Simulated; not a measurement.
Be, a known structure type with other elements, at an estimated volume

```
CELL_PARAMETERS angstrom
4.16145 -0.00681 0.00396
-1.89822 7.03710 0.00338
-0.74558 -0.15000 4.06964
ATOMIC_POSITIONS crystal
Be 0.73419 0.36525 0.18059
Be 0.24052 0.62342 0.78765
Be 0.03488 0.00894 0.99669
Be 0.91697 0.11850 0.47874
Be 0.11162 0.87701 0.51291
Be 0.83721 0.40692 0.67897
Be 0.13848 0.58429 0.29875
Be 0.15607 0.31131 0.04095
Be 0.84046 0.66704 0.96414
Be 0.52644 0.13144 0.82809
Be 0.45686 0.87036 0.13414
Be 0.42844 0.11952 0.34949
Be 0.58173 0.86643 0.67515
Be 0.30671 0.37761 0.56973
Be 0.69245 0.64085 0.42606
```

Single point with LDA, no spin polarisation. Cutoff 420 eV, PAW datasets, 5×3×5 (shifted by 0.5, 0.5, 0.5 steps) k mesh, fermi-dirac filling (width 0.1041 eV).

**At the Fermi level.** It is a metal, with about 1.4 states/eV a cell as the mean within 0.25 eV of the Fermi level.
**Forces.** The largest is on Be9: 2.13 eV/Å, components (-1.54, 1.10, -0.99). It makes 161° with the line to a nearest neighbour, Be7 at 1.89 Å, pointing away from it.
**Stress.** The pressure is 0.8 GPa (compression positive), so with the atoms held at these fractions the cell would first expand; the forces are large, so a full relaxation may end otherwise. The principal stresses -2.3, 0.3, 4.3 GPa differ, so its shape would change too.

Origin: a known structure type with other elements, at an estimated volume, so it need not be a known compound. Caveats: the k mesh is coarse if the cell is a metal; atoms or cell far from equilibrium.

The run behind this (15 atoms in its input) took 8.7 s (wall time) on one thread (processor not recorded). The program was a development build.
